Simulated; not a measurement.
ZnO:
```yaml
crystal:
  lattice:
    - [0.00000, 2.13370, 2.13370]
    - [2.13370, 0.00000, 2.13370]
    - [2.13370, 2.13370, 0.00000]
  atoms:
    - { symbol: Zn, position: [0.50000, 0.50000, 0.50000] }
    - { symbol: O, position: [0.00000, 0.00000, 0.00000] }
```

Relaxed with r²SCAN.

Problem. Which orbitals make up the states near the band edges in r²SCAN in a plane-wave PAW code?

Solution. Top 1 eV of the valence band: O 2p 76 %, Zn 3d 21 %. Bottom 1 eV of the conduction band: Zn 4s 56 %, O 2s 30 %, O 2p 13 %. Projections are on Löwdin-orthogonalised atomic valence shells; empty p or d shells of many metals are not among them.

Problem. Tabulate the density of states.

Solution. States/eV per cell of 2 atoms, in 0.25 eV bins, energy from the valence-band maximum.

```tsv
E (eV)	total	Zn 3d	O 2p	Zn 4s
-7.56	0.00	0.00	0.00	0.00
-7.31	0.22	0.07	0.11	0.04
-7.06	0.50	0.17	0.24	0.09
-6.81	0.91	0.35	0.42	0.14
-6.56	1.71	0.72	0.75	0.21
-6.31	1.96	0.89	0.87	0.19
-6.06	1.40	0.70	0.59	0.08
-5.81	6.39	4.36	1.92	0.03
-5.56	5.65	4.36	1.23	0.01
-5.31	3.24	2.81	0.41	0.01
-5.06	1.68	1.53	0.15	0.00
-4.81	3.45	3.35	0.09	0.00
-4.56	11.93	11.74	0.13	0.00
-4.31	0.96	0.90	0.03	0.00
-4.06	0.30	0.23	0.06	0.00
-3.81	1.34	0.84	0.41	0.07
-3.56	3.95	2.29	1.25	0.32
-3.31	1.65	0.78	0.62	0.16
-3.06	1.28	0.42	0.71	0.09
-2.81	1.17	0.30	0.77	0.05
-2.56	1.06	0.25	0.74	0.03
-2.31	1.13	0.25	0.82	0.02
-2.06	1.32	0.28	0.96	0.03
-1.81	1.49	0.30	1.11	0.03
-1.56	1.64	0.30	1.28	0.02
-1.31	1.54	0.29	1.19	0.02
-1.06	1.40	0.28	1.07	0.01
-0.81	1.35	0.28	1.03	0.01
-0.56	1.36	0.29	1.04	0.00
-0.31	1.35	0.29	1.04	0.00
-0.06	0.67	0.15	0.52	0.00
0.19	0.00	0.00	0.00	0.00
0.44	0.00	0.00	0.00	0.00
0.69	0.00	0.00	0.00	0.00
0.94	0.00	0.00	0.00	0.00
1.19	0.00	0.00	0.00	0.00
1.44	0.00	0.00	0.00	0.00
1.69	0.00	0.00	0.00	0.00
1.94	0.01	0.00	0.00	0.01
2.19	0.01	0.00	0.00	0.01
2.44	0.02	0.00	0.00	0.01
2.69	0.03	0.00	0.01	0.01
2.94	0.03	0.00	0.01	0.02
3.19	0.04	0.00	0.01	0.02
3.44	0.05	0.00	0.01	0.03
3.69	0.06	0.00	0.02	0.03
3.94	0.07	0.00	0.02	0.04
4.19	0.08	0.00	0.02	0.04
4.44	0.10	0.00	0.03	0.05
4.69	0.11	0.00	0.03	0.06
4.94	0.13	0.00	0.04	0.07
5.19	0.19	0.00	0.04	0.12
5.44	0.28	0.00	0.05	0.18
5.69	0.36	0.00	0.07	0.24
5.94	0.50	0.00	0.09	0.32
6.19	0.63	0.00	0.11	0.39
6.44	0.67	0.00	0.11	0.38
```

Space group Fm-3m (rock salt). This is a known high-pressure phase of the composition, computed here at zero pressure and temperature. The r²SCAN relaxation kept the symmetry of its start; phonons on a q-mesh show no instability.

Potentials: the later of the program's two PAW sets.
